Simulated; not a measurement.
Computed properties of NbP

NbP:
```
CELL_PARAMETERS angstrom
      3.10744     0.00000     0.00000
      0.00000     3.10744     0.00000
      0.00000     0.00000     3.10744
ATOMIC_POSITIONS crystal
  Nb 0.00000 0.00000 0.00000
  P  0.50000 0.50000 0.50000
```

Space group Pm-3m (No. 221), CsCl type; conventional cell a = 3.107 Å, b = 3.107 Å, c = 3.107 Å, α = 90.00°, β = 90.00°, γ = 90.00°.

Method: r²SCAN in a plane-wave PAW code. The cell and atoms are relaxed at this level. Other levels are named where they apply.

**Cell and energy**

* **Volume per atom**: 15.00 Å³
* **Density**: 6.86 g/cm³
* **Formation energy from the elements (no fitted shifts)**: -0.68 eV/atom

**Electronic structure**

- Electronic character: metallic (no gap)
- Density of states at the Fermi level: 0.49 states/eV per atom (mean over ±0.08 eV)
- Gap with spin–orbit coupling: none (metallic)

**Mechanics**

* **Bulk modulus (Birch–Murnaghan fit)**: 195 GPa
* **Pressure derivative B′**: 4.2
* **Elastic constants (relaxed ions, GPa)**: C11 = 382, C12 = 104, C44 = 123
* **Mechanical stability**: stable (all eigenvalues of C positive)
* **Hill bulk and shear moduli**: 196 and 129 GPa
* **Young's modulus**: 318 GPa
* **Poisson's ratio**: 0.23
* **Debye temperature from the elastic constants**: 580 K

**Phonons**

- Highest zone-centre frequency: 180 cm⁻¹
- Zone-centre stability: no imaginary mode at Γ

**Charges**

* **Bader charges**: Nb +1.17, P -1.17 e

The cell is a constructed one: a structure type filled with these elements; neither database checked (COD, Materials Project) lists it. COD files the formula under space group No. 141, so this cell is another polymorph or a model. Whether it is the stable phase at ambient conditions was not checked. The cell was relaxed with r²SCAN under the symmetry of its start. No spin polarisation was allowed. As this level gives no gap, shear constants depend on the k-mesh and smearing (Fermi–Dirac, 0.1 eV here). As this level gives no gap, phonon frequencies hold no LO–TO term and depend on the k-mesh and smearing (Fermi–Dirac, 0.1 eV here). The references are the lowest solids computed at this level, not always the standard phases. Spin–orbit coupling is left out wherever it is not named.

Potentials: the later of the program's two PAW sets.
